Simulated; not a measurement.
K2PdF6:
```cif
data_F6K2Pd
_chemical_formula_sum 'K2 Pd1 F6'
_space_group_name_H-M_alt 'P-3m1'
_space_group_IT_number 164
_space_group_name_Hall '-P 3 2"'
_cell_length_a 5.72173
_cell_length_b 5.72173
_cell_length_c 4.67340
_cell_angle_alpha 90.000
_cell_angle_beta 90.000
_cell_angle_gamma 120.000
loop_
_atom_site_label
_atom_site_type_symbol
_atom_site_symmetry_multiplicity
_atom_site_Wyckoff_symbol
_atom_site_fract_x
_atom_site_fract_y
_atom_site_fract_z
_atom_site_occupancy
K1 K 2 d 0.66667 0.33333 0.27829 1
Pd1 Pd 1 a 0.00000 0.00000 0.00000 1
F1 F 6 i 0.16222 0.32443 0.22355 1
```

Relaxed with PBEsol.

Problem. Decompose the optical modes at the zone centre into irreducible representations, and say which are infrared and Raman allowed.

Solution. Point group -3m: Γ_opt = 3A1g + A1u + A2g + 3A2u + 4Eg + 4Eu. Infrared: A2u, Eu. Raman: A1g, Eg.

Problem. Assign frequencies (DFPT, plane-wave PAW PBEsol; without the LO–TO term).

Solution. A2g 53, A2u 79, Eg 79, A1g 94, Eu 107, Eg 116, Eg 221, Eu 232, A1g 234, A1u 240, A2u 264, Eu 283, Eg 528, A1g 555, Eu 581, A2u 583 cm⁻¹.

The first step of the workflow began from a Materials Project structure, measured or hypothetical; the Crystallography Open Database files this formula in space group No. 164, but the cells were not matched. Whether it is the stable phase at ambient conditions was not checked. The PBEsol relaxation kept the symmetry of its start; of distortions, only those at the zone centre were tested. The run is not spin-polarised.

Potentials: the later of the program's two PAW sets.
